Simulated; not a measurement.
MgO:
```
CELL_PARAMETERS angstrom
      2.63352     0.00000     0.00000
      0.00000     2.63352     0.00000
      0.00000     0.00000     2.63352
ATOMIC_POSITIONS crystal
  Mg 0.00000 0.00000 0.00000
  O  0.50000 0.50000 0.50000
```

Tensor components refer to the Cartesian frame of this cell.

### Question
Give the high-frequency dielectric tensor and the Born effective charge tensors of the independent atoms from DFPT, PBEsol in a plane-wave PAW code.

### Answer

ε∞:
```
3.78  0.00  0.00
0.00  3.78  0.00
0.00  0.00  3.78
```
Z* of atom 1 (Mg), rows: field, columns: displacement, in e:
```
2.14  0.00  0.00
0.00  2.14  0.00
0.00  0.00  2.14
```
Z* of atom 2 (O), rows: field, columns: displacement, in e:
```
-2.14   0.00   0.00
 0.00  -2.14   0.00
 0.00   0.00  -2.14
```

Space group Pm-3m (CsCl type). This is a known high-pressure phase of the composition, computed here at zero pressure and temperature. The cell was relaxed with PBEsol under the symmetry of its start. At this level the phase is dynamically unstable (imaginary phonons).

Potentials: the earlier of the program's two PAW sets. The files were generated under PBE; for other functionals the program regenerates the frozen cores, and for LDA and PBEsol the local potential too.
